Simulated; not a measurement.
Input file for the program:

Input:
```yaml
crystal:
  lattice:
    - [1.5978164148, 0.9224997372, 6.0971056428]
    - [-1.5978164148, 0.9224997372, 6.0971056428]
    - [0.0, -1.8449994744, 6.0971056428]
  atoms:
    - { symbol: Mo, position: [0.0, 0.0, 0.0] }
    - { symbol: S, position: [0.2479145488, 0.2479145488, 0.2479145488] }
    - { symbol: S, position: [0.7520854512, 0.7520854512, 0.7520854512] }
kpoints:
  mp_grid: { grid: [15, 15, 15] }
hamiltonian:
  xc: r2scan
  dispersion: d4
  pseudopotentials: { kind: paw }
scf:
  occupations: { method: gaussian, width: 0.05 }
relax:
  f_tol: 0.01
  max_steps: 60
  cell: { stress_tol: 0.015 }
output: { eigenvalues: true }
```

Output (shortened):

```
basis.fft_grid_basis auto: the FFT boxes are laid along the combinations [[1, 0, -1], [0, 1, -1], [0, 0, 1]] of the cell's own vectors, 3.196, 3.196 and 6.370 …
Pseudopotential: Mo, paw, valence charge 14
Pseudopotential: S, paw, valence charge 6
Functional definition: r2SCAN
Crystal: 3 atoms, lattice volume = 53.922 Å³
Basis set: ecut = 500 eV, 1367 PW (Γ), FFT grids on a1−a3, a2−a3, a3, exchange–correlation on 96×96×192 points (64 copies of the dense FFT grid, shifted against one another)
Bands: 17, of which v1, the nominal top of the filled ones, is band 13 counted from 1 (12 counted from 0)
Symmetry: 12 space group operations
Space group: R-3m (ITA 166), of the structure as read, at distance tolerance 3.8e-5 Å
k-points: 344 of 3375
SCF iter   1: F=—  HF=-6781.731135 eV  |F-HF|=—  |Δ(HF+E_count)|=         —  Δρ=1.24e-2  dr2=2.02e-1  dr2_τ=5.08e-2  ethr=1.77e-3  ⟨swp⟩=6.0  Hψ=31907  notcnv=0
preconditioner: auto → LDOS
SCF iter   2: F=—  HF=-6781.744228 eV  |F-HF|=—  |Δ(HF+E_count)|=   1.31e-2  Δρ=7.59e-3  dr2=8.00e-2  dr2_τ=1.56e-2  ethr=7.77e-4  ⟨swp⟩=3.5  Hψ=13800  notcnv=0  defer=3
SCF iter   3: F=—  HF=-6781.735339 eV  |F-HF|=—  |Δ(HF+E_count)|=   8.89e-3  Δρ=1.27e-3  dr2=1.78e-3  dr2_τ=1.27e-4  ethr=3.08e-4  ⟨swp⟩=2.0  Hψ=7788  notcnv=0  defer=3
SCF iter   4: F=—  HF=-6781.735411 eV  |F-HF|=—  |Δ(HF+E_count)|=   7.19e-5  Δρ=3.09e-4  dr2=4.15e-5  dr2_τ=5.30e-6  ethr=6.84e-6  ⟨swp⟩=2.0  Hψ=8062  notcnv=0  defer=3
SCF iter   5: F=—  HF=-6781.735431 eV  |F-HF|=—  |Δ(HF+E_count)|=   2.01e-5  Δρ=5.57e-5  dr2=1.85e-6  dr2_τ=1.11e-7  ethr=1.60e-7  ⟨swp⟩=2.0  Hψ=9047  notcnv=0  defer=3
SCF iter   6: F=—  HF=-6781.735434 eV  |F-HF|=—  |Δ(HF+E_count)|=   2.43e-6  Δρ=2.08e-5  dr2=2.53e-7  dr2_τ=2.42e-8  ethr=7.10e-9  ⟨swp⟩=2.2  Hψ=9214  notcnv=0  defer=3
SCF iter   7: F=-6781.735434 eV  HF=-6781.735434 eV  |F-HF|=7.21e-9  |Δ(HF+E_count)|=   1.04e-7  Δρ=5.44e-6  dr2=1.83e-8  dr2_τ=6.47e-10  ethr=3.85e-10  ⟨swp⟩=5.9  Hψ=26951  notcnv=0
SCF 1 converged in 7 iterations: F = -6781.735434 eV  dr2 = 1.83e-8
relax step   1: F+E_penalty+E_count = -6781.73543398 eV  Δ(F+E_penalty+E_count) = +0.000e0 eV  max|allowed force component| = 2.862e-2 eV/Å  Δτ_max = 0.0000 Å  P = +0.054 GPa  Ω = 53.922 Å³  (7 SCF iters, dr2 threshold 1.00e-7 eV, accepted)
Crystal: 3 atoms, lattice volume = 54.302 Å³
Basis set: ecut = 500 eV, 1373 PW (Γ), FFT grids on a1−a3, a2−a3, a3, exchange–correlation on 96×96×192 points (64 copies of the dense FFT grid, shifted against one another)
iter 1 solved again at ethr=4.21e-6 eV; its pass at ethr=3.10e-3 eV (dr2=1.09e-3 eV) is discarded
SCF iter   1: F=—  HF=-6781.733964 eV  |F-HF|=—  |Δ(HF+E_count)|=         —  Δρ=8.04e-4  dr2=9.38e-4  dr2_τ=1.44e-3  ethr=4.21e-6  ⟨swp⟩=2.0  Hψ=35583  notcnv=0
preconditioner: auto → LDOS
SCF iter   2: F=—  HF=-6781.735608 eV  |F-HF|=—  |Δ(HF+E_count)|=   1.64e-3  Δρ=5.50e-4  dr2=5.55e-4  dr2_τ=3.52e-5  ethr=3.61e-6  ⟨swp⟩=2.0  Hψ=9978  notcnv=0
SCF iter   3: F=—  HF=-6781.735523 eV  |F-HF|=—  |Δ(HF+E_count)|=   8.54e-5  Δρ=1.29e-4  dr2=1.03e-5  dr2_τ=6.10e-7  ethr=2.14e-6  ⟨swp⟩=2.0  Hψ=8082  notcnv=0
SCF iter   4: F=—  HF=-6781.735524 eV  |F-HF|=—  |Δ(HF+E_count)|=   1.51e-6  Δρ=4.70e-5  dr2=1.36e-6  dr2_τ=3.75e-7  ethr=3.97e-8  ⟨swp⟩=2.0  Hψ=8969  notcnv=0
SCF iter   5: F=-6781.735524 eV  HF=-6781.735524 eV  |F-HF|=2.33e-8  |Δ(HF+E_count)|=   2.61e-7  Δρ=7.41e-6  dr2=5.04e-8  dr2_τ=2.41e-9  ethr=4.91e-10  ⟨swp⟩=4.4  Hψ=28527  notcnv=0
SCF 2 converged in 5 iterations: F = -6781.735524 eV  dr2 = 5.04e-8
relax step   2: F+E_penalty+E_count = -6781.73552416 eV  Δ(F+E_penalty+E_count) = -9.018e-5 eV  max|allowed force component| = 1.652e-2 eV/Å  Δτ_max = 0.0089 Å  P = -0.066 GPa  Ω = 54.302 Å³  energy of the carried Pulay correction = -9.015e-5 eV  (5 SCF …
Crystal: 3 atoms, lattice volume = 54.113 Å³
iter 1 solved again at ethr=4.98e-7 eV; its pass at ethr=3.10e-3 eV (dr2=1.29e-4 eV) is discarded
SCF iter   1: F=—  HF=-6781.735304 eV  |F-HF|=—  |Δ(HF+E_count)|=         —  Δρ=3.35e-4  dr2=1.09e-4  dr2_τ=3.30e-4  ethr=4.98e-7  ⟨swp⟩=2.0  Hψ=34781  notcnv=0
preconditioner: auto → LDOS
SCF iter   2: F=—  HF=-6781.735693 eV  |F-HF|=—  |Δ(HF+E_count)|=   3.89e-4  Δρ=2.26e-4  dr2=9.41e-5  dr2_τ=3.26e-6  ethr=4.19e-7  ⟨swp⟩=2.0  Hψ=10354  notcnv=0
SCF iter   3: F=—  HF=-6781.735677 eV  |F-HF|=—  |Δ(HF+E_count)|=   1.56e-5  Δρ=6.43e-5  dr2=2.98e-6  dr2_τ=8.84e-8  ethr=3.62e-7  ⟨swp⟩=2.0  Hψ=8231  notcnv=0
SCF iter   4: F=—  HF=-6781.735677 eV  |F-HF|=—  |Δ(HF+E_count)|=   1.33e-7  Δρ=2.65e-5  dr2=4.68e-7  dr2_τ=1.54e-7  ethr=1.15e-8  ⟨swp⟩=2.1  Hψ=8935  notcnv=0
SCF iter   5: F=-6781.735677 eV  HF=-6781.735677 eV  |F-HF|=3.22e-9  |Δ(HF+E_count)|=   9.18e-8  Δρ=3.60e-6  dr2=9.21e-9  dr2_τ=8.10e-10  ethr=1.42e-10  ⟨swp⟩=3.8  Hψ=25319  notcnv=0
SCF 3 converged in 5 iterations: F = -6781.735677 eV  dr2 = 9.21e-9
relax step   3: F+E_penalty+E_count = -6781.73567697 eV  Δ(F+E_penalty+E_count) = -1.528e-4 eV  max|allowed force component| = 1.850e-3 eV/Å  Δτ_max = 0.0047 Å  P = -0.006 GPa  Ω = 54.113 Å³  energy of the carried Pulay correction = -4.528e-5 eV  (5 SCF …
Crystal: 3 atoms, lattice volume = 54.116 Å³
iter 1 solved again at ethr=4.14e-10 eV; its pass at ethr=3.10e-3 eV (dr2=1.08e-7 eV) is discarded
SCF iter   1: F=—  HF=-6781.735676 eV  |F-HF|=—  |Δ(HF+E_count)|=         —  Δρ=1.25e-5  dr2=9.19e-8  dr2_τ=2.45e-7  ethr=4.14e-10  ⟨swp⟩=2.2  Hψ=35339  notcnv=0
preconditioner: auto → LDOS
SCF iter   2: F=—  HF=-6781.735677 eV  |F-HF|=—  |Δ(HF+E_count)|=   1.79e-7  Δρ=5.45e-6  dr2=4.12e-8  dr2_τ=3.42e-9  ethr=3.53e-10  ⟨swp⟩=2.1  Hψ=9534  notcnv=0
SCF iter   3: F=-6781.735677 eV  HF=-6781.735677 eV  |F-HF|=1.26e-10  |Δ(HF+E_count)|=   6.46e-9  Δρ=1.18e-6  dr2=5.52e-10  dr2_τ=5.09e-11  ethr=2.43e-12  ⟨swp⟩=4.1  Hψ=27369  notcnv=0
SCF 4 converged in 3 iterations: F = -6781.735677 eV  dr2 = 5.52e-10
relax step   4: F+E_penalty+E_count = -6781.73567653 eV  Δ(F+E_penalty+E_count) = +4.397e-7 eV  max|allowed force component| = 7.160e-5 eV/Å  Δτ_max = 0.0002 Å  P = +0.001 GPa  Ω = 54.116 Å³  energy of the carried Pulay correction = -4.605e-5 eV  (3 SCF …
Crystal: 3 atoms, lattice volume = 54.116 Å³
iter 1 solved again at ethr=2.39e-7 eV; its pass at ethr=3.10e-3 eV (dr2=6.21e-5 eV) is discarded
SCF iter   1: F=—  HF=-6781.735722 eV  |F-HF|=—  |Δ(HF+E_count)|=         —  Δρ=2.47e-5  dr2=1.13e-8  dr2_τ=3.64e-8  ethr=2.39e-7  ⟨swp⟩=3.3  Hψ=49148  notcnv=0
preconditioner: auto → LDOS
SCF iter   2: F=—  HF=-6781.735724 eV  |F-HF|=—  |Δ(HF+E_count)|=   2.05e-6  Δρ=2.20e-6  dr2=5.41e-9  dr2_τ=2.67e-10  ethr=4.35e-11  ⟨swp⟩=3.1  Hψ=13311  notcnv=0
SCF iter   3: F=—  HF=-6781.735724 eV  |F-HF|=—  |Δ(HF+E_count)|=   4.05e-9  Δρ=1.01e-6  dr2=2.93e-10  dr2_τ=1.50e-10  ethr=2.08e-11  ⟨swp⟩=2.0  Hψ=8381  notcnv=0
SCF iter   4: F=—  HF=-6781.735724 eV  |F-HF|=—  |Δ(HF+E_count)|=   1.83e-9  Δρ=1.80e-7  dr2=5.43e-12  dr2_τ=3.54e-12  ethr=1.13e-12  ⟨swp⟩=2.0  Hψ=8292  notcnv=0
SCF iter   5: F=-6781.735724 eV  HF=-6781.735724 eV  |F-HF|=3.64e-12  |Δ(HF+E_count)|=  5.55e-11  Δρ=3.94e-8  dr2=5.74e-13  dr2_τ=1.55e-13  ethr=1.00e-12  ⟨swp⟩=6.2  Hψ=27131  notcnv=0
SCF 5 converged in 5 iterations: F = -6781.735724 eV  dr2 = 5.74e-13
relax step   5: F+E_penalty+E_count = -6781.73572424 eV  Δ(F+E_penalty+E_count) = -4.770e-5 eV  max|allowed force component| = 7.373e-5 eV/Å  Δτ_max = 0.0000 Å  P = +0.001 GPa  Ω = 54.116 Å³  stress off target by 2.68e-3 GPa  SCF on the basis re-selected at …
basis re-selected at this cell: Δ(F+E_penalty+E_count) = -4.770e-5 eV, ΔP = +0.000 GPa vs the last step
the relaxation is at rest under the 12 symmetry operations that the run kept from its start: a minimum is not shown …
SCF converged after 5 iterations
Stability not checked: this state was not tested for a lower state beside it, because too few of the mixer's solves of this state at the end of the SCF gave a …
Free energy (F): -6781.735724 eV
Harris-Foulkes:  -6781.735724 eV  (|F-HF|=3.64e-12)
Internal energy: -6781.734086 eV  (E = F + TS)
E sigma→0 (E₀):  -6781.734905 eV
Entropy (-TS):   -0.001639 eV (-0.546 meV/atom)
Fermi energy:    10.871501 eV
--- Per-component energies (eV) ---
  E_band       = -178.719920
  E_kinetic    = 653.953512
  E_local      = -1919.943040  (includes V_loc(G=0)·N_el)
  E_nonlocal   = 198.791305
  E_hartree    = 731.041909
  E_xc         = -362.010285
  E_vxc        = -445.116904  (∫ρ·V_xc dr)
  E_paw        = -4435.874220  (= ΣΔE_a)
  E_vpaw       = -154.196485  (= ΣTr[D̂ρ^β])
  E_aug_tail   = 0.000008  (compensation charges beyond the density's cutoff)
  E_vtau       = 25.707893  (kinetic-family band-sum trace: ∫τ·v_τ [+ j·A + Jᵃ·Aᵃ] dr)
  E_ewald      = -1646.790056
  E_disp       = -0.462481  (pairwise vdW)
  E_core_change = -0.440737  (= ΣΔE_core)
  E_smearing   = -0.001639  (= −TS)
  E_closure    = 0.000000  (closes the sum)
  Σ components = -6781.735724   (vs F -6781.735724, Δ=0.00e0)
  [band-id]    e_kinetic+e_local+e_nonlocal+2·e_hartree+e_vxc+e_vpaw+e_augmentation_tail+e_vtau = -178.719895   (vs E_band -178.719920, Δ=2.46e-5)
--- Forces (eV/Å), atoms counted from 1 ---
  atom   1  Mo     0.00000000     0.00000000     0.00000000
  atom   2  S      0.00000000     0.00000000    -0.00007373
  atom   3  S      0.00000000     0.00000000     0.00007373
  max |Σ_I F_I| component: 1.16e-18 eV/Å
--- Stress (GPa, compression-positive) ---
        0.002678       0.000000       0.000000
        0.000000       0.002678       0.000000
        0.000000       0.000000      -0.001626
  P = ⅓ Tr σ = 0.0012 GPa (0.012 kbar)
--- Band table (eV; the first three rows and the last of 344) ---
  k-point 0: bands = ["-52.9723", "-26.2800", "-26.2077", "-26.2077", "-4.8661", "-3.2221", "3.6592", "6.6352", "6.6352", "9.0816", "9.6349", "9.8500", "9.8500", "10.5306", "10.5306", "14.1984", "14.1984"]
  k-point 1: bands = ["-52.9707", "-26.2767", "-26.2241", "-26.2115", "-4.7931", "-3.2098", "3.7545", "6.4586", "6.6740", "9.1374", "9.3495", "9.5296", "9.7084", "10.7121", "10.8509", "13.9848", "14.1481"]
  k-point 2: bands = ["-52.9660", "-26.2709", "-26.2666", "-26.2220", "-4.5811", "-3.1729", "4.0234", "6.0848", "6.7656", "8.3845", "9.0902", "9.2009", "9.7240", "10.9438", "11.2893", "13.6714", "14.0478"]
  k-point 343: bands = ["-52.9706", "-26.2768", "-26.2241", "-26.2115", "-4.4881", "-3.6754", "4.8884", "6.1034", "6.7005", "7.3072", "9.3342", "9.5072", "10.2843", "10.7426", "11.1660", "14.0999", "14.3111"]
--- Relaxed structure (4 steps of the walk, 4 accepted, 1 SCFs on fresh bases) ---
  F+E_penalty+E_count = -6781.73572424 eV   max|allowed force component| = 7.373e-5 eV/Å   (the final SCF, on the basis selected at the relaxed cell)
  cell:  # Å, volume = 54.1160 Å³
    - [1.6011307461836906, 0.92441326731694, 6.093709642213229]
    - [-1.6011307461836906, 0.92441326731694, 6.093709642213229]
    - [6.847228238479647e-19, -1.84882653463388, 6.093709642213229]
  atoms:
    - { symbol: Mo, position: [0.0, 0.0, 0.0] }
    - { symbol: S, position: [0.24815532467943813, 0.24815532467943813, 0.24815532467943813] }
    - { symbol: S, position: [0.751844675320562, 0.751844675320562, 0.751844675320562] }
```

Cost: about 3 core-minutes (a rough figure) on shared cores.

The workflow started from a Materials Project entry (that database holds measured and hypothetical structures alike); the Crystallography Open Database files this formula in space group No. 166, but the cells were not matched. It is not the phase usual at ambient conditions (space group No. 160, 194). The r²SCAN+D4 relaxation kept the symmetry of its start; its stability against distortions is not shown here. No spin polarisation was allowed. Scalar-relativistic: spin–orbit coupling is off unless named, which matters more the heavier the elements.

Potentials: the later of the program's two PAW sets.

The program is a plane-wave DFT code.
